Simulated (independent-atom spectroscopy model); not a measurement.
Angle-resolved photoemission from 1.8 nm TiO₂ on MgO

Model calculation of the angle-resolved photoelectron peak ratio of a uniform film on a substrate, with effective attenuation lengths from TPP-2M inelastic mean free paths (nominal band gaps) corrected for elastic scattering by the single-scattering albedo, Dirac-Hartree-Slater cross sections, magic-angle geometry in the dipole approximation. Angles are from the surface normal. Film TiO₂ (4.22 g/cm³) on MgO (3.58 g/cm³), photon energy 1253.6 eV, peaks Ti 2p3/2 (film) and Mg 2s (substrate).

Attenuation lengths: 1.49 nm for the film peak in the film, 2.06 nm for the substrate peak in the film and 2.41 nm in the substrate.

The ratio is R = R∞·[1 − exp(−d/(L_f cos θ))]/exp(−d/(L_s cos θ)), with L_f and L_s the first two lengths and R∞ = 3.555 the ratio of the bulk signals, which holds the third.

```csv
emission angle (°),film/substrate ratio
0,5.96
10,6.09
20,6.50
30,7.32
40,8.81
45,9.99
50,11.7
55,14.3
```
